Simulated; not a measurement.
In LDA in a plane-wave PAW code, CdI$_{2}$ in the trigonal phase (P-3m1; Pearson symbol hP9) relaxes to a = 4.164 Å, c = 19.995 Å. Cd on 2d has 6 nearest neighbours from 2.94 Å (octahedral); Cd on 1a has 6 nearest neighbours from 2.94 Å (octahedral); I on 2d has 3 nearest neighbours from 2.94 Å (trigonal pyramidal); I on 2d has 3 nearest neighbours from 2.94 Å (trigonal pyramidal). Against the elements it lies at -0.54 eV/atom, with no fitted shifts.

It is gapped at this level: 2.00 eV (indirect). The screened hybrid HSE06 puts the gap at 3.12 eV. Gap from LDA with spin–orbit coupling: 1.68 eV. The electron mass is 0.31, 0.53, 4.1 mₑ (principal values). The hole mass is 0.30, 1.7, 4.5 mₑ (principal values).

An equation-of-state fit gives a bulk modulus of 18.0 GPa. Bader charges are Cd +0.69, I -0.35 e.

The workflow started from a Materials Project entry (that database holds measured and hypothetical structures alike); the Crystallography Open Database files this formula in space group No. 164, but the cells were not matched. Its standing as an ambient phase is unchecked. Symmetry was held in the LDA relaxation; its stability against distortions is not shown here. A crystal of weakly bound layers computed without a dispersion correction: the cell and the soft elastic constants depend strongly on that. The references are the lowest solids computed at this level, not always the standard phases. Scalar-relativistic: spin–orbit coupling is off unless named, which matters more the heavier the elements.

Potentials: the later of the program's two PAW sets.
